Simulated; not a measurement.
AlN:
```yaml
crystal:
  lattice:
    - [0.00000, 2.02262, 2.02262]
    - [2.02262, 0.00000, 2.02262]
    - [2.02262, 2.02262, 0.00000]
  atoms:
    - { symbol: N, position: [0.00000, 0.00000, 0.00000] }
    - { symbol: Al, position: [0.50000, 0.50000, 0.50000] }
```

Cartesian axes are those of the cell as given.

Question: Give the high-frequency dielectric tensor and the Born effective charge tensors of the independent atoms from DFPT, PBEsol (plane waves, PAW).

Answer: 
ε∞:
```
5.17  0.00  0.00
0.00  5.17  0.00
0.00  0.00  5.17
```
Z* of atom 1 (N), rows: field, columns: displacement, in e:
```
-2.97   0.00   0.00
 0.00  -2.97   0.00
 0.00   0.00  -2.97
```
Z* of atom 2 (Al), rows: field, columns: displacement, in e:
```
2.97  0.00  0.00
0.00  2.97  0.00
0.00  0.00  2.97
```

Space group Fm-3m (rock salt). This is a known high-pressure phase of the composition, computed here at zero pressure and temperature. Symmetry was held in the PBEsol relaxation; phonons on a q-mesh show no instability.

Potentials: the later of the program's two PAW sets.
